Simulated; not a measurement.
Input file for the unnamed code:

Unnamed-code input:
```yaml
crystal:
  lattice:
    - [-1.7331706983, 1.7863184601, 5.9775658301]
    - [1.7331706983, -1.7863184601, 5.9775658301]
    - [1.7331706983, 1.7863184601, -5.9775658301]
  atoms:
    - { symbol: V, position: [0.5, 0.0, 0.5] }
    - { symbol: Cl, position: [0.6374891018, 0.6374891018, 0.0] }
    - { symbol: Cl, position: [0.3625108982, 0.3625108982, 0.0] }
    - { symbol: O, position: [0.0, 0.0, 0.0] }
kpoints:
  mp_grid: { grid: [11, 11, 11] }
  band_path:
    path:
      - [[0.0, 0.0, 0.0], [0.5, 0.5, -0.5], [0.2710171561, 0.7289828439, -0.2710171561]]  # Γ-X-F_2
      - [[-0.2710171561, 0.2710171561, 0.2710171561], [0.0, 0.0, 0.0], [0.2723259036, -0.2723259036, 0.2723259036]]  # Σ_0-Γ-Y_0
      - [[0.7276740964, 0.2723259036, -0.2723259036], [0.5, 0.5, -0.5]]  # U_0-X
      - [[0.0, 0.0, 0.0], [0.0, 0.5, 0.0], [0.25, 0.25, 0.25], [0.5, 0.0, 0.0], [0.0, 0.0, 0.0], [0.0, 0.0, 0.5], [0.25, 0.25, 0.25]]  # Γ-R-W-S-Γ-T-W
      - [VBM, CBM]
    npoints: 10
hamiltonian:
  xc: r2scan
  dispersion: d4
  pseudopotentials: { kind: paw }
magnetization: { spin_polarized: true }
scf:
  n_extra_bands: 9
  convergence: { dr2_threshold: 0.0000000001 }
  occupations: { method: gaussian, width: 0.02 }
checkpoint: { write: static.run }
output:
  forces: true
  stress: true
  eigenvalues: true
  cutoff_correction: 700 eV
  dos:
    e_range: [-15.0, 12.0]
    de: 0.05
    nscf_kmesh: { grid: [17, 17, 17] }
    projected: { site_lists: { cell: [Cl, O, V] } }
```

Output (shortened):

```
basis.fft_grid_basis auto: the FFT boxes are laid along the combinations [[1, 0, 1], [0, 1, 1], [0, 0, 1]] of the cell's own vectors, 3.573, 3.466 and 6.475 Å …
Pseudopotentials: kind: paw
Pseudopotential: V, paw, valence charge 13
Pseudopotential: Cl, paw, valence charge 7
Pseudopotential: O, paw, valence charge 6
Functional definition: r2SCAN
Crystal: 4 atoms, lattice volume = 74.026 Å³
Basis set: ecut = 500 eV, 1877 PW (Γ), FFT grids on a1+a3, a2+a3, a3, exchange–correlation on 108×108×192 points (64 copies of the dense FFT grid, shifted against one another)
Bands: 26, of which v1, the nominal top of the filled ones, is band 17 counted from 1 (16 counted from 0)
Symmetry: 8 space group operations
Space group: Immm (ITA 71), of the structure as read, at distance tolerance 4.2e-5 Å
k-points: 216 of 1331
PAW frozen core: V, regenerated for the run's functional
PAW frozen core: Cl, regenerated for the run's functional
PAW frozen core: O, regenerated for the run's functional
Initial density: superposition of atomic densities (chi_scale 0.1, normalization cell, long waves kept (reshape's long-wave potential 0.09 eV rms))
Initial wavefunctions: pseudopotential atomic-orbital guess
Eigensolver: davidson
Functional: x = r2scan, c = r2scan; τ floored in thin density (d = 2e-4 eV/Å³)
SCF iter   1: F=—  HF=-5655.865082 eV  |F-HF|=—  |Δ(HF+E_count)|=         —  Δρ=3.36e-2 (↑3.36e-2 ↓2.05e-2)  dr2=1.78e0  dr2_τ=2.98e-2  dr2_m=1.71e-1  M=1.000 μB ∫|m|=1.425 μB  β_m=1.00  ethr=3.10e-3  ⟨swp⟩=5.7  Hψ=50890  notcnv=0
Mixer restart at iter 1: flushing history
all-band conjugate gradients solve this SCF's bands
preconditioner: auto → Kerker (q_TF=auto, 2.385 Å⁻¹)
spin=Collinear: Kerker preconditioning applied to the charge; magnetization (m = ρ↑ − ρ↓) channel mixes plain (no charge-response kernel on spin).
SCF iter   2: F=—  HF=-5656.690094 eV  |F-HF|=—  |Δ(HF+E_count)|=   8.25e-1  Δρ=1.84e-2 (↑1.84e-2 ↓1.53e-2)  dr2=1.10e0  dr2_τ=5.22e-3  dr2_m=8.36e-3  M=1.000 μB ∫|m|=1.437 μB  β_m=1.00  ethr=3.10e-3  ⟨swp⟩=2.1  Hψ=23045  notcnv=0  defer=2076  κ⁻¹=1.0e0(r=1)
SCF iter   3: F=—  HF=-5657.492478 eV  |F-HF|=—  |Δ(HF+E_count)|=   8.02e-1  Δρ=1.11e-2 (↑9.88e-3 ↓1.11e-2)  dr2=6.17e-1  dr2_τ=1.87e-3  dr2_m=2.80e-3  M=1.000 μB ∫|m|=1.415 μB  β_m=1.00  ethr=3.10e-3  ⟨swp⟩=2.0  Hψ=13237  notcnv=0  defer=2076  κ⁻¹=9.0e-2(r=2)…
SCF iter   4: F=—  HF=-5657.923137 eV  |F-HF|=—  |Δ(HF+E_count)|=   4.31e-1  Δρ=6.71e-3 (↑6.71e-3 ↓6.38e-3)  dr2=3.19e-1  dr2_τ=5.70e-4  dr2_m=1.39e-3  M=1.000 μB ∫|m|=1.401 μB  β_m=1.00  ethr=1.87e-3  ⟨swp⟩=2.0  Hψ=14999  notcnv=0  defer=2095  κ⁻¹=2.9e-2(r=3)…
SCF iter   5: F=—  HF=-5657.937127 eV  |F-HF|=—  |Δ(HF+E_count)|=   1.40e-2  Δρ=4.37e-3 (↑4.37e-3 ↓3.79e-3)  dr2=8.40e-2  dr2_τ=4.74e-4  dr2_m=5.81e-4  M=1.000 μB ∫|m|=1.382 μB  β_m=1.00  ethr=9.67e-4  ⟨swp⟩=2.0  Hψ=20338  notcnv=0  defer=2137  κ⁻¹=1.3e-2(r=4)…
SCF iter   6: F=—  HF=-5657.943142 eV  |F-HF|=—  |Δ(HF+E_count)|=         —  Δρ=3.17e-3 (↑3.17e-3 ↓3.14e-3)  dr2=4.04e-2  dr2_τ=3.40e-4  dr2_m=1.00e-4  M=1.000 μB ∫|m|=1.355 μB  β_m=1.00  ethr=2.55e-4  ⟨swp⟩=2.0  Hψ=14855  notcnv=0  defer=2133
Mixer restart at iter 6: flushing history
SCF iter   7: F=—  HF=-5657.947522 eV  |F-HF|=—  |Δ(HF+E_count)|=   4.38e-3  Δρ=2.37e-3 (↑2.37e-3 ↓2.37e-3)  dr2=2.90e-2  dr2_τ=1.85e-4  dr2_m=1.01e-5  M=1.000 μB ∫|m|=1.350 μB  β_m=1.00  ethr=1.23e-4  ⟨swp⟩=1.5  Hψ=11667  notcnv=0  defer=2133  κ⁻¹=1.0e0(r=1)
SCF iter   8: F=—  HF=-5657.953494 eV  |F-HF|=—  |Δ(HF+E_count)|=   5.97e-3  Δρ=1.17e-3 (↑1.17e-3 ↓1.08e-3)  dr2=6.34e-3  dr2_τ=4.10e-5  dr2_m=1.12e-4  M=1.000 μB ∫|m|=1.344 μB  β_m=1.00  ethr=8.79e-5  ⟨swp⟩=2.0  Hψ=18603  notcnv=0  defer=2133  κ⁻¹=1.5e-3(r=2)…
SCF iter  23: F=-5657.953516 eV  HF=-5657.953516 eV  |F-HF|=1.09e-11  |Δ(HF+E_count)|=  4.00e-11  Δρ=1.48e-7 (↑1.48e-7 ↓1.00e-7)  dr2=3.55e-11  dr2_τ=7.11e-13  dr2_m=8.62e-13  M=1.000 μB ∫|m|=1.355 μB  ethr=1.00e-12  ⟨swp⟩=8.8  Hψ=54913  notcnv=0
SCF 1 converged in 23 iterations: F = -5657.953516 eV  dr2 = 3.55e-11
Stability not checked (another_mixer)
NSCF: frozen V_eff on 46 k-points
NSCF: frozen V_eff on 46 k-points
NSCF: frozen V_eff on 46 k-points
NSCF: frozen V_eff on 46 k-points
NSCF: frozen V_eff on 46 k-points
NSCF: frozen V_eff on 30 k-points
NSCF: frozen V_eff on 10 k-points
NSCF: frozen V_eff on 15 k-points
NSCF: frozen V_eff on 7 k-points
NSCF: frozen V_eff on 11 k-points
NSCF: frozen V_eff on 9 k-points
NSCF: frozen V_eff on 10 k-points
NSCF: frozen V_eff on 3 k-points
NSCF: frozen V_eff on 10 k-points
NSCF: frozen V_eff on 3 k-points
NSCF: frozen V_eff on 125 k-points
NSCF: frozen V_eff on 729 k-points
SCF converged after 23 iterations
Magnetization: 1.0000 μB (17.0000 up, 16.0000 down)
Absolute magnetization: 1.3532 μB (∫|ρ↑−ρ↓|, with the PAW one-centre terms)
Spin contamination: 0.0235 ħ² per cell (⟨S²⟩ above its minimum at these occupations)
Per-site moments (μB) at R_I (Å): [(0.802900247780527, 0.73685636479125), (-0.005281422838056335, 0.9853166198815265), (-0.005281422838056406, 0.9853166198815265), (-0.1175612770275082, 0.73685636479125)]
Free energy (F): -5657.953516 eV
Harris-Foulkes:  -5657.953516 eV  (|F-HF|=1.09e-11)
Internal energy: -5657.953516 eV  (E = F + TS)
E sigma→0 (E₀):  -5657.953516 eV
Estimated correction to a cutoff of 700 eV: -0.008155 eV
Fermi energy:    4.505414 eV
--- Per-component energies (eV) ---
  E_band       = -383.656669
  E_kinetic    = 830.806376
  E_local      = -3012.522161  (includes V_loc(G=0)·N_el)
  E_nonlocal   = 55.253717
  E_hartree    = 1247.265975
  E_xc         = -407.191723
  E_vxc        = -557.408290  (∫ρ·V_xc dr)
  E_paw        = -2611.714373  (= ΣΔE_a)
  E_vpaw       = -227.283395  (= ΣTr[D̂ρ^β])
  E_aug_tail   = 0.001277  (compensation charges beyond the density's cutoff)
  E_vtau       = 32.963791  (kinetic-family band-sum trace: ∫τ·v_τ [+ j·A + Jᵃ·Aᵃ] dr)
  E_ewald      = -1758.960898
  E_disp       = -0.321170  (pairwise vdW)
  E_core_change = -0.570535  (= ΣΔE_core)
  E_smearing   =  0.000000  (= −TS)
  E_closure    = 0.000000  (closes the sum)
  Σ components = -5657.953516   (vs F -5657.953516, Δ=0.00e0)
  [band-id]    e_kinetic+e_local+e_nonlocal+2·e_hartree+e_vxc+e_vpaw+e_augmentation_tail+e_vtau = -383.656736   (vs E_band -383.656669, Δ=-6.73e-5)
--- Forces (eV/Å), atoms counted from 1 ---
  atom   1  V      0.00000000     0.00000000     0.00000000
  atom   2  Cl     0.00000000     0.00000000    -0.00001334
  atom   3  Cl     0.00000000     0.00000000     0.00001334
  atom   4  O      0.00000000     0.00000000     0.00000000
  max |Σ_I F_I| component: 0.0 eV/Å
--- Stress (GPa, compression-positive) ---
       -0.001555       0.000000       0.000000
        0.000000       0.000112       0.000000
        0.000000       0.000000      -0.003973
  P = ⅓ Tr σ = -0.0018 GPa (-0.018 kbar)
  The stress holds the Pulay correction. Without it, at fixed plane waves, as pw.x and ABINIT print it: P = -0.0451 GPa
  The stress includes an estimate of the error left by incomplete SCF convergence (largest component 0.0001 GPa).
--- Band table (eV; the first three rows and the last of 432) ---
  k-point 0 ↑: bands = ["-63.4446", "-36.2552", "-36.0953", "-36.0790", "-14.8407", "-11.1087", "-10.4951", "-0.6145", "0.9386", "1.2062", "1.5388", "1.6547", "2.3767", "3.2888", "3.3654", "3.5451", "3.5750", "4.7351", "5.3947", "6.9241", "7.2777", "12.1344", "13.1682", "14.4501", "14.8700", "16.3074"]
  k-point 1 ↑: bands = ["-63.4444", "-36.2613", "-36.0945", "-36.0818", "-14.7481", "-11.0635", "-10.4810", "-0.5334", "0.8008", "0.8698", "1.3461", "1.3614", "2.6038", "2.7713", "3.2684", "3.3004", "3.8544", "5.0995", "5.4650", "7.2493", "7.3294", "12.5416", "13.5765", "14.7737", "15.1635", "16.3524"]
  k-point 2 ↑: bands = ["-63.4436", "-36.2775", "-36.0921", "-36.0893", "-14.4920", "-10.9361", "-10.4451", "-0.3047", "0.0422", "0.4520", "0.9119", "1.0774", "1.7251", "2.5505", "3.0925", "3.2619", "4.0779", "5.7091", "5.8085", "7.2598", "8.1835", "13.3327", "14.5959", "15.4028", "15.5851", "16.1182"]
  k-point 215 ↓: bands = ["-62.1316", "-35.5873", "-34.4059", "-34.4036", "-15.0355", "-10.8473", "-10.7623", "0.5460", "0.8786", "1.0967", "1.2149", "1.2271", "2.4612", "2.8009", "2.8975", "3.1609", "5.7241", "6.2203", "6.4870", "7.5487", "8.1909", "13.3382", "13.6589", "14.6681", "15.5306", "15.8275"]
  band table: 26 of 26 bands, residual norms ≤ 1.0e-3 eV
```

Cost: about 8 core-minutes (a rough figure) on shared cores.

The first step of the workflow began from a Materials Project structure, measured or hypothetical; the Crystallography Open Database copy checked does not list it. Its standing as an ambient phase is unchecked. The r²SCAN+D4 relaxation kept the symmetry of its start; whether a distortion lowers the energy is not shown. Spin order of the final state: ferromagnetic, chosen from 3 collinear starts compared on coarse meshes (ties went to the first, and starts can fall back to one state), not a proven ground state. Other orbital occupations within this spin state were not tried. No Hubbard U is applied. The run started spin-polarised, from site moments left out of the input above, and ended ferromagnetic.

Potentials: the later of the program's two PAW sets.

The unnamed code is a plane-wave DFT program.
